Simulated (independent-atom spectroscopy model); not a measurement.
Angle-resolved photoemission from 1.6 nm ZrO₂ on MgO

Simulated: angle-resolved photoelectron peak ratio of a uniform film on a substrate, with effective attenuation lengths from TPP-2M inelastic mean free paths (nominal band gaps) corrected for elastic scattering by the single-scattering albedo, Dirac-Hartree-Slater cross sections, magic-angle geometry in the dipole approximation. Angles are from the surface normal. Film ZrO₂ (5.54 g/cm³) on MgO (3.58 g/cm³), photon energy 5414.7 eV, peaks Zr 2p3/2 (film) and Mg 1s (substrate).

Attenuation lengths: 4.47 nm for the film peak in the film, 5.59 nm for the substrate peak in the film and 7.19 nm in the substrate.

The ratio is R = R∞·[1 − exp(−d/(L_f cos θ))]/exp(−d/(L_s cos θ)), with L_f and L_s the first two lengths and R∞ = 1.487 the ratio of the bulk signals, which holds the third.

```csv
emission angle (°),film/substrate ratio
0,0.595
10,0.606
20,0.638
30,0.700
40,0.806
45,0.885
50,0.991
55,1.14
```
